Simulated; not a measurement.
hypothetical LaNbN$_{3}$ (space group R3c)

```
CELL_PARAMETERS angstrom
      2.90082     1.67479     4.68861
     -2.90082     1.67479     4.68861
      0.00000    -3.34958     4.68861
ATOMIC_POSITIONS crystal
  La 0.53724 0.53724 0.53724
  La 0.03724 0.03724 0.03724
  Nb 0.78985 0.78985 0.78985
  Nb 0.28985 0.28985 0.28985
  N  0.98428 0.11486 0.55546
  N  0.55546 0.98428 0.11486
  N  0.11486 0.55546 0.98428
  N  0.05546 0.61486 0.48428
  N  0.61486 0.48428 0.05546
  N  0.48428 0.05546 0.61486
```

E(V) scan at fixed shape, V₀ the volume above. The atoms relax within the cell's symmetry.

The numbers are results of PBE (plane waves to 420 eV, PAW, scalar-relativistic), not measurements. k mesh 10×10×10 (Γ-centred), Fermi-Dirac smearing 0.05 eV. The energy includes the smearing's −TS. Stress and pressure are positive under compression. With the shape held, the modulus is that of even scaling; a crystal free to change shape is softer. LaNbN3 is run without spin polarisation. LaNbN3 was placed on the given prototype; in this space group it isn't among the measured cells at hand, so it is a hypothetical phase, unless it forms under other conditions. LaNbN3 was relaxed with its symmetry unable to fall. ΔE is measured from the relaxed starting cell. The last digit holds for this mesh only.

| V (Å³/atom) | ΔE (meV/atom) |
|---|---|
| 11.480 | 268.5 |
| 12.027 | 138.3 |
| 12.574 | withheld |
| 13.120 | 12.7 |
| 13.667 | 0.0 |
| 14.214 | 10.4 |
| 14.760 | 36.9 |
| 15.307 | 74.2 |
| 15.854 | 118.5 |

### Question
Fit a third-order Birch-Murnaghan form (E₀, V₀, B₀, B₀′ free) to the given rows and predict ΔE at V = 12.574.

### Answer
Least squares on the 8 given rows: ΔE = E₀ + (9V₀B₀/16)·y²·[2 + (B₀′ − 4)y], y = (V₀/V)^(2/3) − 1, with V₀ = 13.683 Å³/atom, B₀ = 158.2 GPa (160.2 GPa = 1 eV/Å³; the term in eV is multiplied by 1000), B₀′ = 6.35, E₀ = 1.05 meV/atom; root-mean-square residual 1.06 meV/atom. At 12.574 the fit gives 55.6 meV/atom; the calculation gives 56.0 meV/atom, so the interpolation is off by -0.4 (-0.7 %). For the pressure the fit gives 17.5 GPa against the computed 17.9 GPa.

(A scan under strain: stresses follow from slopes of the energy per volume, elastic moduli from its curvatures.)
